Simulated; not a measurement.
## From the elastic tensor of NbCd₃ at 8 GPa (stress–strain coefficients) to moduli and sound speeds

Level of theory: DFT PBE, scalar-relativistic, plane waves, PAW. Plane waves to 420 eV; Γ-centred k mesh 10×10×10; Fermi-Dirac smearing of 0.15 eV. No spin polarisation.

The structure is cubic, space group Pm-3m (No. 221). Conventional cell: a = 4.208 Å, b = 4.208 Å, c = 4.208 Å, α = 90.00°, β = 90.00°, γ = 90.00°. Nb (site symmetry m-3m) is surrounded by 12 Cd at 2.98 Å. Cd (site symmetry 4/mmm) is surrounded by 4 Nb at 2.98 Å and 8 Cd at 2.98 Å.

In a metal, frequencies and elastic constants depend on the k mesh and the smearing, soft modes and shear constants most. Other phases may be more stable at this pressure.

Relaxed-ion constants (GPa, on the Cartesian axes of the calculation):
```
183.9 105.4 105.4   0.0   0.0   0.0
105.4 183.9 105.4   0.0   0.0   0.0
105.4 105.4 183.9   0.0   0.0   0.0
  0.0   0.0   0.0  80.2   0.0   0.0
  0.0   0.0   0.0   0.0  80.2   0.0
  0.0   0.0   0.0   0.0   0.0  80.2
```

Density 9.584 g/cm³; 4 atoms in 74.53 Å³.

The values that follow are for a polycrystal of randomly turned grains, by Hill's mean where one number stands.

With S = C⁻¹: B_V = (C11+C22+C33+2(C12+C13+C23))/9, G_V = (C11+C22+C33−C12−C13−C23+3(C44+C55+C66))/15, 1/B_R = S11+S22+S33+2(S12+S13+S23), 15/G_R = 4(S11+S22+S33−S12−S13−S23)+3(S44+S55+S66); Hill is their mean. Then v_l = √((B+4G/3)/ρ), v_t = √(G/ρ), v_m = [(2/v_t³+1/v_l³)/3]^(−1/3) and Θ = (ħ/k_B)·v_m·(6π²n/V)^(1/3) for n atoms in the volume V; E = 9BG/(3B+G), ν = (3B−2G)/(2(3B+G)) and A^U = 5G_V/G_R + B_V/B_R − 6.

```
Bulk modulus, Voigt / Reuss / Hill          : 131.6 / 131.6 / 131.6 GPa
Shear modulus, Voigt / Reuss / Hill         : 63.8 / 56.6 / 60.2 GPa
Young's modulus                             : 157 GPa
Poisson ratio                               : 0.302
Pugh ratio B/G                              : 2.19
Universal anisotropy index                  : 0.64
Longitudinal and transverse sound speeds    : 4701 and 2506 m/s
Debye temperature from the mean sound speed : 314 K
```

Cost: 1 run of about 2.2 core-minutes, on Arm Neoverse V1 (shared hosts).